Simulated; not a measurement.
MoW:
```yaml
crystal:
  lattice:
    - [3.14198, 0.00000, 0.00000]
    - [0.00000, 3.14198, 0.00000]
    - [0.00000, 0.00000, 3.14198]
  atoms:
    - { symbol: Mo, position: [0.00000, 0.00000, 0.00000] }
    - { symbol: W, position: [0.50000, 0.50000, 0.50000] }
```

Relaxed with PBEsol. Special points in fractions of this cell's reciprocal vectors: Γ (0.000, 0.000, 0.000); X (0.000, 0.500, 0.000); M (0.500, 0.500, 0.000); R (0.500, 0.500, 0.500).

Problem. List the band energies nearest the Fermi level at these points for plane-wave PAW PBEsol with spin–orbit coupling.

Solution. In eV from the Fermi level; about four levels below and three above (degenerate sets whole), none deeper than 8.9 eV; points with the same levels are listed once.

```csv
k,below,above
Γ,-1.46 -1.46 -1.46 -1.46 -1.16 -1.16,1.96 1.96 1.96 1.96
X,-0.62 -0.62 -0.27 -0.27,0.85 0.85 1.46 1.46
M,-3.63 -3.63 -3.54 -3.54,0.76 0.76 1.48 1.48
R,-2.69 -2.69 -2.69 -2.69,2.46 2.46 2.46 2.46
```

Space group Pm-3m (CsCl type). The start of the workflow was typed in or built on a structure type; neither database checked (COD, Materials Project) lists it. Whether it is the stable phase at ambient conditions was not checked. The cell was relaxed with PBEsol under the symmetry of its start; of distortions, only those at the zone centre were tested. The run is not spin-polarised.

Potentials: the earlier of the program's two PAW sets. The files were generated under PBE; for other functionals the program regenerates the frozen cores, and for LDA and PBEsol the local potential too.
